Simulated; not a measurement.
Li2S:
```yaml
crystal:
  lattice:
    - [0.00000, 2.84519, 2.84519]
    - [2.84519, 0.00000, 2.84519]
    - [2.84519, 2.84519, 0.00000]
  atoms:
    - { symbol: Li, position: [0.25000, 0.25000, 0.25000] }
    - { symbol: Li, position: [0.75000, 0.75000, 0.75000] }
    - { symbol: S, position: [0.00000, 0.00000, 0.00000] }
```

Tensor components refer to the Cartesian frame of this cell.

Q: Give the high-frequency dielectric tensor and the Born effective charge tensors of the independent atoms from DFPT, the unnamed program at the r²SCAN level (PAW).

A: 
ε∞:
```
3.63  0.00  0.00
0.00  3.63  0.00
0.00  0.00  3.63
```
Z* of atom 1 (Li), rows: field, columns: displacement, in e:
```
0.95  0.00  0.00
0.00  0.95  0.00
0.00  0.00  0.95
```
Z* of atom 3 (S), rows: field, columns: displacement, in e:
```
-1.90   0.00   0.00
 0.00  -1.90   0.00
 0.00   0.00  -1.90
```

Static charges for comparison (Bader): Li1 +0.88, S3 -1.76 e. Born charges measure polarisation by displacement and can exceed these by far.

Space group Fm-3m (anti-fluorite). The cell was relaxed with r²SCAN under the symmetry of its start; phonons on a q-mesh show no instability.

Potentials: the later of the program's two PAW sets.
